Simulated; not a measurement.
Input file:

```yaml
crystal:
  lattice:
    - [-1.657142716, 1.657142716, 3.3560109902]
    - [1.657142716, -1.657142716, 3.3560109902]
    - [1.657142716, 1.657142716, -3.3560109902]
  atoms:
    - { symbol: Be, position: [0.75, 0.25, 0.5] }
    - { symbol: Be, position: [0.25, 0.75, 0.5] }
    - { symbol: Be, position: [0.5, 0.5, 0.0] }
    - { symbol: Ir, position: [0.0, 0.0, 0.0] }
basis:
  ecutwfc: 420
kpoints:
  mp_grid: { grid: [18, 18, 18] }
hamiltonian:
  xc: pbesol
scf:
  occupations: { method: gaussian, width: 0.1 }
output:
  forces: true
  stress: true
  eigenvalues: true
```

Run as
```bash
dft run input.yaml --threads 1 --pin off --max-ram 1331MiB --backend cpu --events-out ev --progress --plain --runs-dir out
```

All numbers below come from DFT PBEsol, scalar-relativistic, plane waves, PAW.

Part of what the program printed, abridged:

```
Pseudopotentials: kind: paw
Pseudopotential: Be, paw, valence charge 2, recommended cutoff 420 eV (normal)
Pseudopotential: Ir, paw, valence charge 17, recommended cutoff 420 eV (normal)
Functional definition: PBEsol
Crystal: 4 atoms, lattice volume = 36.864 Å³
Basis set: ecut = 420 eV, 719 PW (Γ), exchange–correlation on 60×60×60 points (8 copies of the dense FFT grid, shifted against one another)
Bands: 16, of which v1, the nominal top of the filled ones, is band 12 counted from 1 (11 counted from 0)
Symmetry: 16 space group operations
Space group: I4/mmm (ITA 139), of the structure as read, at distance tolerance 3.3e-5 Å
k-points: 480 of 5832
Initial density: superposition of atomic densities (neutral atoms: chi_scale 0, normalization atom), corrected by the library's trained network
Initial wavefunctions: pseudopotential atomic-orbital guess
Functional: x = pbesol(κ = 0.804, μ = 0.12345679), c = pbesol(β = 0.046)
SCF iter   1: F=—  HF=-12071.736777 eV  |F-HF|=—  |Δ(HF+E_count)|=         —  Δρ=6.88e-3  dr2=2.31e-2  ethr=1.77e-3  ⟨swp⟩=5.1  Hψ=38529  notcnv=0
SCF iter   2: F=—  HF=-12071.731735 eV  |F-HF|=—  |Δ(HF+E_count)|=   5.04e-3  Δρ=3.02e-3  dr2=4.62e-3  ethr=1.01e-4  ⟨swp⟩=1.0  Hψ=11521  notcnv=0
SCF iter   3: F=—  HF=-12071.730208 eV  |F-HF|=—  |Δ(HF+E_count)|=   1.53e-3  Δρ=1.20e-3  dr2=9.07e-4  ethr=2.01e-5  ⟨swp⟩=1.9  Hψ=10109  notcnv=0
SCF iter   4: F=—  HF=-12071.729865 eV  |F-HF|=—  |Δ(HF+E_count)|=   3.44e-4  Δρ=1.68e-4  dr2=5.93e-6  ethr=3.94e-6  ⟨swp⟩=2.0  Hψ=10846  notcnv=0
SCF iter   5: F=—  HF=-12071.729868 eV  |F-HF|=—  |Δ(HF+E_count)|=   3.07e-6  Δρ=2.18e-5  dr2=1.69e-7  ethr=2.58e-8  ⟨swp⟩=2.2  Hψ=10966  notcnv=0
SCF iter   6: F=-12071.729868 eV  HF=-12071.729868 eV  |F-HF|=2.89e-9  |Δ(HF+E_count)|=   4.23e-8  Δρ=3.98e-6  dr2=5.97e-9  ethr=4.35e-10  ⟨swp⟩=5.7  Hψ=31049  notcnv=0
SCF 1 converged in 6 iterations: F = -12071.729868 eV  dr2 = 5.97e-9
SCF converged after 6 iterations
Free energy (F): -12071.729868 eV
Harris-Foulkes:  -12071.729868 eV  (|F-HF|=2.89e-9)
Internal energy: -12071.724145 eV  (E = F + TS)
E sigma→0 (E₀):  -12071.727006 eV
Entropy (-TS):   -0.005723 eV (-1.431 meV/atom)
Fermi energy:    14.646024 eV
--- Per-component energies (eV) ---
  E_band       = -205.182841
  E_kinetic    = 689.704800
  E_local      = -1849.473660  (includes V_loc(G=0)·N_el)
  E_nonlocal   = 90.094641
  E_hartree    = 734.494525
  E_xc         = -327.514601
  E_vxc        = -364.942346  (∫ρ·V_xc dr)
  E_paw        = -9261.046947  (= ΣΔE_a)
  E_vpaw       = -239.554456  (= ΣTr[D̂ρ^β])
  E_aug_tail   = 0.000058  (compensation charges beyond the density's cutoff)
  E_ewald      = -2148.276838
  E_core_change = 0.293879  (= ΣΔE_core)
  E_smearing   = -0.005723  (= −TS)
--- Forces (eV/Å), atoms counted from 1 ---
  atom   1  Be     0.00000000     0.00000000     0.00000000
  atom   2  Be     0.00000000     0.00000000     0.00000000
  atom   3  Be     0.00000000     0.00000000     0.00000000
  atom   4  Ir     0.00000000     0.00000000     0.00000000
--- Stress (GPa, compression-positive) ---
        2.318725       0.000000       0.000000
        0.000000       2.318725       0.000000
        0.000000       0.000000      16.447011
  P = ⅓ Tr σ = 7.0282 GPa (70.282 kbar)
--- Band table (eV; the first three rows and the last of 480) ---
  k-point 0: bands = ["-77.4206", "-34.3299", "-34.3299", "-34.3297", "3.6896", "9.5388", "10.4518", "10.4732", "10.4732", "12.5034", "13.4337", "17.7805", "17.7805", "20.6429", "20.9008", "20.9008"]
  k-point 1: bands = ["-77.4205", "-34.3313", "-34.3313", "-34.3295", "3.7723", "9.5643", "10.3518", "10.4310", "10.4806", "12.3126", "13.6837", "17.7728", "17.9221", "19.3456", "20.8954", "22.2832"]
  k-point 2: bands = ["-77.4203", "-34.3354", "-34.3353", "-34.3290", "4.0184", "9.6444", "10.0919", "10.3128", "10.5559", "11.8460", "14.3147", "17.7045", "18.0318", "18.2475", "20.9026", "23.1120"]
  k-point 479: bands = ["-77.4205", "-34.3363", "-34.3316", "-34.3316", "5.8141", "7.4591", "9.6621", "12.1051", "12.2997", "12.2997", "12.6411", "13.8737", "13.8737", "21.7695", "22.3751", "23.1980"]
```

The run converged.

Spin–orbit coupling is left out, which can shift energies with elements as heavy as these.

The PBEsol single point behind this (4 atoms in its input) needed 16 s of wall time on one thread (processor not recorded). The program was a development build.
